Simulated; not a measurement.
Input file for the program:

Input:
```yaml
crystal:
  lattice:
    - [0.0, 3.3902847495, 3.3902847495]
    - [3.3902847495, 0.0, 3.3902847495]
    - [3.3902847495, 3.3902847495, 0.0]
  atoms:
    - { symbol: In, position: [0.5, 0.5, 0.5] }
    - { symbol: In, position: [0.75, 0.75, 0.75] }
    - { symbol: Li, position: [0.0, 0.0, 0.0] }
    - { symbol: Li, position: [0.25, 0.25, 0.25] }
kpoints:
  mp_grid: { grid: [11, 11, 11] }
  band_path:
    path:
      - [[0.0, 0.0, 0.0], [0.5, 0.0, 0.5], [0.625, 0.25, 0.625]]  # Γ-X-U
      - [[0.375, 0.375, 0.75], [0.0, 0.0, 0.0], [0.5, 0.5, 0.5], [0.5, 0.25, 0.75], [0.5, 0.0, 0.5]]  # K-Γ-L-W-X
    npoints: 18
basis: { xc_grid: 2 }
hamiltonian:
  xc: pbesol
  pseudopotentials: { kind: paw }
scf:
  n_extra_bands: 8
  convergence: { dr2_threshold: 0.0000000001 }
  occupations: { method: gaussian, width: 0.1 }
checkpoint: { write: metal.run }
output:
  forces: true
  stress: true
  eigenvalues: true
  cutoff_correction: 700 eV
  dos:
    e_range: [-15.0, 12.0]
    de: 0.05
    nscf_kmesh: { grid: [16, 16, 16] }
    projected: { site_lists: { cell: [In, Li] } }
```

Output (shortened):

```
Pseudopotential: In, paw, valence charge 13
Pseudopotential: Li, paw, valence charge 3
Functional definition: PBEsol
Crystal: 4 atoms, lattice volume = 77.936 Å³
Basis set: ecut = 420 eV, 1471 PW (Γ), exchange–correlation on 72×72×72 points (8 copies of the dense FFT grid, shifted against one another)
Bands: 24, of which v1, the nominal top of the filled ones, is band 16 counted from 1 (15 counted from 0)
Symmetry: 48 space group operations
Space group: Fd-3m (ITA 227), of the structure as read, at distance tolerance 4.3e-5 Å
k-points: 56 of 1331
SCF iter   1: F=—  HF=-11458.027157 eV  |F-HF|=—  |Δ(HF+E_count)|=         —  Δρ=3.50e-3  dr2=5.52e-3  ethr=1.77e-3  ⟨swp⟩=6.2  Hψ=6570  notcnv=0  defer=28
preconditioner: auto → Kerker (q_TF=auto, 2.352 Å⁻¹)
SCF iter   2: F=—  HF=-11458.024058 eV  |F-HF|=—  |Δ(HF+E_count)|=   3.10e-3  Δρ=2.10e-3  dr2=2.64e-3  ethr=1.73e-5  ⟨swp⟩=1.1  Hψ=1810  notcnv=0  defer=30
SCF iter   3: F=—  HF=-11458.023543 eV  |F-HF|=—  |Δ(HF+E_count)|=   5.15e-4  Δρ=5.89e-4  dr2=2.51e-4  ethr=8.25e-6  ⟨swp⟩=2.1  Hψ=1983  notcnv=0  defer=30
SCF iter   4: F=—  HF=-11458.023452 eV  |F-HF|=—  |Δ(HF+E_count)|=   9.13e-5  Δρ=2.17e-4  dr2=8.71e-5  ethr=7.84e-7  ⟨swp⟩=2.0  Hψ=1852  notcnv=0  defer=30
SCF iter   5: F=—  HF=-11458.023437 eV  |F-HF|=—  |Δ(HF+E_count)|=   1.48e-5  Δρ=1.50e-4  dr2=2.99e-5  ethr=2.72e-7  ⟨swp⟩=1.0  Hψ=1241  notcnv=0  defer=30
SCF iter   6: F=—  HF=-11458.023430 eV  |F-HF|=—  |Δ(HF+E_count)|=   7.25e-6  Δρ=7.30e-5  dr2=5.14e-6  ethr=9.34e-8  ⟨swp⟩=1.7  Hψ=1300  notcnv=0  defer=30
SCF iter   7: F=—  HF=-11458.023430 eV  |F-HF|=—  |Δ(HF+E_count)|=   5.01e-7  Δρ=1.16e-5  dr2=1.54e-7  ethr=1.61e-8  ⟨swp⟩=2.0  Hψ=2024  notcnv=0  defer=30
SCF iter   8: F=—  HF=-11458.023429 eV  |F-HF|=—  |Δ(HF+E_count)|=   1.38e-6  Δρ=5.16e-7  dr2=2.94e-10  ethr=4.81e-10  ⟨swp⟩=2.0  Hψ=2027  notcnv=0  defer=30
SCF iter   9: F=-11458.023429 eV  HF=-11458.023429 eV  |F-HF|=1.82e-12  |Δ(HF+E_count)|=  6.73e-11  Δρ=9.32e-8  dr2=6.27e-12  ethr=1.00e-12  ⟨swp⟩=9.3  Hψ=6410  notcnv=0
SCF 1 converged in 9 iterations: F = -11458.023429 eV  dr2 = 6.27e-12
NSCF: frozen V_eff on 110 k-points
NSCF: frozen V_eff on 145 k-points
SCF converged after 9 iterations
Free energy (F): -11458.023429 eV
Harris-Foulkes:  -11458.023429 eV  (|F-HF|=1.82e-12)
Internal energy: -11458.019276 eV  (E = F + TS)
E sigma→0 (E₀):  -11458.021352 eV
Entropy (-TS):   -0.004153 eV (-1.038 meV/atom)
Estimated correction to a cutoff of 700 eV: -0.003087 eV
Fermi energy:    8.471162 eV
--- Per-component energies (eV) ---
  E_band       = -251.038320
  E_kinetic    = 531.408779
  E_local      = -2711.615963  (includes V_loc(G=0)·N_el)
  E_nonlocal   = 667.835173
  E_hartree    = 1058.541853
  E_xc         = -449.633195
  E_vxc        = -229.231441  (∫ρ·V_xc dr)
  E_paw        = -8205.406444  (= ΣΔE_a)
  E_vpaw       = -626.518773  (= ΣTr[D̂ρ^β])
  E_aug_tail   = 0.000081  (compensation charges beyond the density's cutoff)
  E_ewald      = -2349.621365
  E_core_change = 0.471805  (= ΣΔE_core)
  E_smearing   = -0.004153  (= −TS)
  E_closure    = 0.000000  (closes the sum)
  Σ components = -11458.023429   (vs F -11458.023429, Δ=0.00e0)
  [band-id]    e_kinetic+e_local+e_nonlocal+2·e_hartree+e_vxc+e_vpaw+e_augmentation_tail = -251.038437   (vs E_band -251.038320, Δ=-1.16e-4)
--- Forces (eV/Å), atoms counted from 1 ---
  atom   1  In     0.00000000     0.00000000     0.00000000
  atom   2  In     0.00000000     0.00000000     0.00000000
  atom   3  Li     0.00000000     0.00000000     0.00000000
  atom   4  Li     0.00000000     0.00000000     0.00000000
  max |Σ_I F_I| component: 1.57e-16 eV/Å
--- Stress (GPa, compression-positive) ---
       -0.000256       0.000000       0.000000
        0.000000      -0.000256       0.000000
        0.000000       0.000000      -0.000256
  P = ⅓ Tr σ = -0.0003 GPa (-0.003 kbar)
--- Band table (eV; the first three rows and the last of 56) ---
  k-point 0: bands = ["-38.4396", "-38.4194", "-6.7897", "-6.7897", "-6.7897", "-6.7383", "-6.7383", "-6.3725", "-6.3725", "-6.3725", "-6.3072", "-6.3072", "-0.9005", "9.0270", "9.1007", "9.1007", "9.1007", "9.4821", "9.4821", "9.4821", "11.8170", "11.8170", …
  k-point 1: bands = ["-38.4392", "-38.4197", "-6.8007", "-6.8007", "-6.7876", "-6.7237", "-6.7237", "-6.3791", "-6.3791", "-6.3754", "-6.3023", "-6.3023", "-0.8268", "7.5640", "8.6844", "8.6844", "9.1288", "9.9675", "9.9675", "10.8039", "11.5988", "11.5988", …
  k-point 2: bands = ["-38.4384", "-38.4206", "-6.8164", "-6.8164", "-6.7823", "-6.6991", "-6.6991", "-6.3916", "-6.3916", "-6.3830", "-6.2934", "-6.2934", "-0.6078", "6.0798", "8.2440", "8.2440", "8.9127", "10.3097", "10.3097", "11.5413", "11.5413", …
  k-point 55: bands = ["-38.4304", "-38.4285", "-6.8789", "-6.8691", "-6.6670", "-6.6119", "-6.5569", "-6.5203", "-6.5004", "-6.4528", "-6.2371", "-6.2270", "1.8458", "2.4128", "4.8729", "5.3629", "9.8764", "10.6842", "11.7305", "12.0057", "15.2997", …
```

Cost: around 30 core-seconds (rough) on shared cores.

The workflow started from an entry of the Crystallography Open Database (COD). Whether it is the stable phase at ambient conditions was not checked. Symmetry was held in the PBEsol relaxation; of distortions, only those at the zone centre were tested. Spin–orbit coupling is left out wherever it is not named.

Potentials: the later of the program's two PAW sets.

The program is a plane-wave DFT code.
